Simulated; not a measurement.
Computed with an electronic-structure code (plane waves, PAW, 420 eV cutoff): PBE, scalar-relativistic, collinear spin, Γ-centred 6×6×3 mesh, 0.05 eV Gaussian smearing. The datasets are the program's generated set soft_2.

A crystal of composition KXS2, relaxed at this level of theory, gives this pattern between 10° and 80°.

Cu Kα1 powder pattern (kinematic, no thermal factors).
2θ (°) (relative intensity): 12.00 (100), 24.14 (22), 25.15 (44), 26.11 (50), 29.68 (96), 32.12 (18), 36.56 (4), 37.94 (25), 41.22 (36), 43.70 (34), 45.48 (25), 48.34 (13), 49.44 (6), 50.54 (20), 51.08 (7), 51.62 (9), 52.14 (11), 53.72 (18), 55.26 (5), 58.25 (6), 59.23 (7), 60.19 (3), 61.63 (11), 63.03 (2), 64.43 (6), 67.19 (5), 68.09 (14), 69.44 (6), 69.89 (7), 70.32 (5), 71.66 (15), 72.97 (4), 73.39 (5), 76.43 (7), 77.28 (1), 77.70 (2), 78.13 (1), 78.57 (11), 79.84 (7)

Question: Which lattice and cell does the pattern come from?

Answer: Trigonal, space group R-3m (No. 166), a = 4.139 Å, b = 4.139 Å, c = 22.104 Å, α = 90.00°, β = 90.00°, γ = 120.00°. The line positions fix the lattice at most, not the space group, and lines under 1 % of the strongest aren't listed; this is the group of the computed cell.

A compound KXS2 has these computed properties.

| Quantity | Value |
| --- | --- |
| Band gap | 1.96 eV |
| Smallest direct gap | 2.04 eV (over both spins) |
| Magnetic state | antiferromagnetic |
| Site spin moments | X 6.61, -6.61 μB |
| Spin moment of the cell | 0.00 μB |
| Bader charges | K 0.79; X 1.75; S -1.27 e |
| f electrons (orthogonalised atomic orbitals) | X 7.20 |

Sites: K on 3b, X on 3a, S on 6c.

Question: Which element is X?
A. Cm
B. Th
C. Ac
D. Pa

Answer: A. X is Cm, so the compound is KCmS2.

This is a trial structure made by placing the elements on a prototype's sites, so it needn't be the stable form.

Semilocal functionals without a U place occupied f levels too high and empty ones too low, so gaps that touch them come out too small. Spin–orbit coupling, which matters for such heavy elements, is left out. The run wasn't fully tested for a lower electronic state. Site moments are of spin, integrated over atomic spheres.

Cost: a run of the calculation behind this (8 atoms in its input, 2 SCF iterations) took 3.5 min on 2 threads of Arm Neoverse V1, with a peak memory of 2.2 GiB. Launch command: `dft run input.yaml --threads 2 --pin off --max-ram 3072MiB --backend cpu --events-out ev --progress --plain --runs-dir out`. The host was shared with other jobs. The program was a development build.
